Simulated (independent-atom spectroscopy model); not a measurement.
X-ray reflectivity of Pd / MgO

Model calculation of the specular X-ray reflectivity by Parratt recursion with Névot-Croce roughness and Henke factors; no beam divergence or background; θ is the grazing angle of incidence, not 2θ. Photon energy 10000 eV; layers from the top.

| layer | density (g/cm³) | thickness (nm) | roughness of its top (nm) |
| --- | --- | --- | --- |
| Pd | 11.49 | 2.18 | 0.58 |
| MgO | 3.58 | substrate | 0.59 |

| θ (°) | log₁₀ R |
| --- | --- |
| 0.1 | -0.02 |
| 0.15 | -0.03 |
| 0.2 | -0.05 |
| 0.25 | -0.50 |
| 0.3 | -0.78 |
| 0.35 | -0.99 |
| 0.4 | -1.16 |
| 0.45 | -1.32 |
| 0.5 | -1.47 |
| 0.55 | -1.61 |
| 0.6 | -1.74 |
| 0.65 | -1.88 |
| 0.7 | -2.02 |
| 0.75 | -2.16 |
| 0.8 | -2.29 |
| 0.85 | -2.44 |
| 0.9 | -2.58 |
| 0.95 | -2.73 |
| 1 | -2.89 |
| 1.05 | -3.05 |
| 1.1 | -3.22 |
| 1.15 | -3.39 |
| 1.2 | -3.58 |
| 1.25 | -3.77 |
| 1.3 | -3.98 |
| 1.35 | -4.20 |
| 1.4 | -4.44 |
| 1.45 | -4.69 |
| 1.5 | -4.97 |
| 1.55 | -5.27 |
| 1.6 | -5.56 |
| 1.65 | -5.81 |
| 1.7 | -5.95 |
| 1.75 | -5.96 |
| 1.8 | -5.93 |
| 1.85 | -5.90 |
| 1.9 | -5.89 |
| 1.95 | -5.90 |
| 2 | -5.92 |
| 2.05 | -5.97 |

The reflectivity stays below one half from 0.25° on. Away from its ends the grid shows 1 minimum deeper than 0.02 in log₁₀ R, and log₁₀ R is -6.0 at 2.05°.
